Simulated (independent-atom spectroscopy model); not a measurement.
**Ion backscattering of Rb₂Zn₅Sb₄**

Material: Rb₂Zn₅Sb₄, density 5.541 g/cm³ (from a DFT-relaxed cell). Calculated for a thin film: kinematic factor at the mean atomic weight, Rutherford cross section in the laboratory frame with L'Ecuyer screening, area = atoms × cross section. Energy loss, isotope splitting and nuclear resonances are left out, resolution is ideal, and atoms about as light as the ion give no peak.

Input settings:

```yaml
task: "rbs"
elements: ["Rb", "Zn", "Sb"]
counts: [2, 5, 4]
density: 5.541   # g/cm^3
ion: "He"
ion_energy: 2.3   # MeV
scattering_angle: 170   # deg
```

Conditions: 2.3 MeV ⁴He ions, scattering angle 170°.

```
energy (keV)  assignment  relative intensity  kinematic factor  cross section (b/sr)
        1803          Zn                43.2            0.7840                 0.885
        1910          Rb                26.3            0.8302                  1.35
        2019          Sb               100.0            0.8776                  2.56
```

Q: How do the shares of the listed intensity compare with the atomic fractions?

A: Sb: 59.0 % of the intensity, 36.4 % of the atoms; Zn: 25.5 % of the intensity, 45.5 % of the atoms; Rb: 15.5 % of the intensity, 18.2 % of the atoms. The Rutherford cross section grows roughly as Z².
